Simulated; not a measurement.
# BaTiO3, first-principles data

BaTiO₃:
```
CELL_PARAMETERS angstrom
      0.00000     2.82906    -2.83947
      0.00000     2.82906     2.83947
      3.94977     0.00000     0.00000
ATOMIC_POSITIONS crystal
  Ba 0.99625 0.00375 0.00000
  Ti 0.48346 0.51654 0.50000
  O  0.50971 0.98135 0.50000
  O  0.01865 0.49029 0.50000
  O  0.51204 0.48796 0.00000
```

Space group Amm2 (No. 38); conventional cell a = 3.950 Å, b = 5.658 Å, c = 5.679 Å, α = β = γ = 90.00°.

Method: PBEsol (plane waves, PAW). The cell and atoms are relaxed at this level. Other levels are named where they apply.

### Cell and energy

| Property | Value |
|---|---|
| Volume per atom | 12.69 Å³ |
| Density | 6.10 g/cm³ |
| Formation energy from the elements (no fitted shifts) | -3180 meV/atom |

### Electronic structure

| Quantity | Value |
|---|---|
| Band gap | 2.15 eV (indirect) |
| Valence-band maximum | at T (k = 0.500, 0.500, 0.500 in fractions of the reciprocal vectors) |
| Conduction-band minimum | at Γ |
| Smallest direct gap on the standard path | 2.46 eV |
| Electron effective mass | 0.47, 0.76, 1.1 mₑ (principal values) |
| Electron effective mass with spin–orbit coupling | 0.47, 0.77, 1.1 mₑ (principal values) |
| HSE06 gap on the PBEsol cell | 3.64 eV |
| Gap with spin–orbit coupling | 2.15 eV |

### Mechanics

| Property | Result |
|---|---|
| Bulk modulus (Birch–Murnaghan fit) | 123 GPa |
| Pressure derivative B′ | 9.0 |

### Dielectric response

| Item | Result |
|---|---|
| Electronic dielectric constant ε∞ (DFPT) | 6.35 (xx), 6.10 (yy), 5.71 (zz) |
| Born charges (a third of the trace) | Ba +2.80, Ti +6.37, O -3.19 to -2.99 e |
| Largest static χ(2) component | 46 pm/V |

### Phonons

| Item | Value |
|---|---|
| Highest zone-centre frequency (without LO–TO term) | 519 cm⁻¹ |
| Zone-centre stability | unstable, softest mode 72i cm⁻¹ |

This is a known low-temperature phase of the composition, computed here at zero pressure and temperature. The cell was relaxed with PBEsol under the symmetry of its start. The run is not spin-polarised. The references are the lowest solids computed at this level, not always the standard phases (solids in place of the gases). Spin–orbit coupling is left out wherever it is not named.

Potentials: the earlier of the program's two PAW sets. The files were generated under PBE; for other functionals the program regenerates the frozen cores, and for LDA and PBEsol the local potential too.
